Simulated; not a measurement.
CdS (zinc blende, F-43m) at seven volumes, DFT-PBE with PAW potentials, scaled uniformly. One row is withheld.

```tsv
V (Å³/atom)	P (GPa)	gap on the k-mesh (eV)
23.680	6.25	1.24
24.460	?	?
25.241	1.75	1.11
26.021	0.00	1.04
26.802	-1.47	0.98
27.583	-2.72	0.91
28.363	-3.78	0.85
```

Fit the shown pressures and predict the withheld one.

P = (3/2)B₀(x^(7/2) − x^(5/2))[1 + (3/4)(B′ − 4)(x − 1)] with x = (V₀/V)^(2/3). Least squares on the six rows gives V₀ = 26.023 Å³/atom, B₀ = 53.4 GPa, B′ = 4.56. At V = 24.460, x = 1.0422 and P = 3.81 GPa. The run itself gave 3.81 GPa.

Do the same for the gap.

A parabola in y = ln(V/V₀) gives E_g = 1.04 + (-2.2)y + (-1)y² eV; at y = -0.0619 that is 1.17 eV. The run gave 1.18 eV.

The cell was relaxed with PBE under the symmetry of its start. Spin–orbit coupling is left out wherever it is not named.

Potentials: the later of the program's two PAW sets.
